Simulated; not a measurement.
Input:

KSn2O2:
```
KSn2O2
1.0
    3.83769     0.00000     0.00000
    0.00000     3.83769     0.00000
    0.00000     0.00000     8.76217
Sn O K
2 2 1
Direct
  0.00000   0.50000   0.13335
  0.50000   0.00000   0.86665
  0.50000   0.50000   0.00000
  0.00000   0.00000   0.00000
  0.00000   0.00000   0.50000
```

This is the PBE+D3(BJ)-relaxed structure.

Question: All from PBE+D3(BJ) in a plane-wave PAW code, unless another level is named. Predict the electronic character.

Answer: metallic (no gap).

Question: And the formation energy from the elements (no fitted shifts)?

Answer: -0.93 eV/atom.

Question: Next, the density of states at the Fermi level?

Answer: 1.3 states/eV per atom (mean over ±0.08 eV).

Space group P-4m2. A made-up cell: these elements were put on the sites of a structure type; neither database checked (COD, Materials Project) lists it. Whether it is the stable phase at ambient conditions was not checked. The PBE+D3(BJ) relaxation kept the symmetry of its start; of distortions, only those at the zone centre were tested. With an odd number of electrons in the cell and no spin polarisation, the count alone makes it a metal. The references are the lowest solids computed at this level, not always the standard phases (solids in place of the gases). Scalar-relativistic: spin–orbit coupling is off unless named, which matters more the heavier the elements.

Potentials: the later of the program's two PAW sets.
